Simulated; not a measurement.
Input and command of a plane-wave DFT calculation:

```yaml
crystal:
  lattice:
    - [3.0634578081, 0.0, 0.0]
    - [0.0, 3.0634578081, 0.0]
    - [0.0, 0.0, 3.0634578081]
  atoms:
    - { symbol: Ti, position: [0.5, 0.5, 0.5] }
    - { symbol: Re, position: [0.0, 0.0, 0.0] }
basis:
  ecutwfc: 500
kpoints:
  mp_grid: { grid: [14, 14, 14] }
hamiltonian:
  xc: r2scan
scf:
  occupations: { method: gaussian, width: 0.1 }
output:
  forces: true
  stress: true
  eigenvalues: true
relax:
  adjacent_minimum: "off"
  f_tol: 0.008
  max_steps: 50
  cell: { stress_tol: 0.08, p_target: 10.0 }
```

```bash
dft run input.yaml --threads 1 --pin off --max-ram 2560MiB --backend cpu --events-out ev --progress --plain --runs-dir out
```

Processor: Arm Neoverse V2, 1 thread, on a host shared with other jobs.

Estimate time, memory and problem size.

About 24 s on 1 thread of Arm Neoverse V2, with other jobs on the host, peak memory 0.43 GiB. It solves 18 bands at 120 k points (the mesh reduced by symmetry) with about 739 plane waves (on the last cell), in 21 SCF iterations over 4 ionic steps.
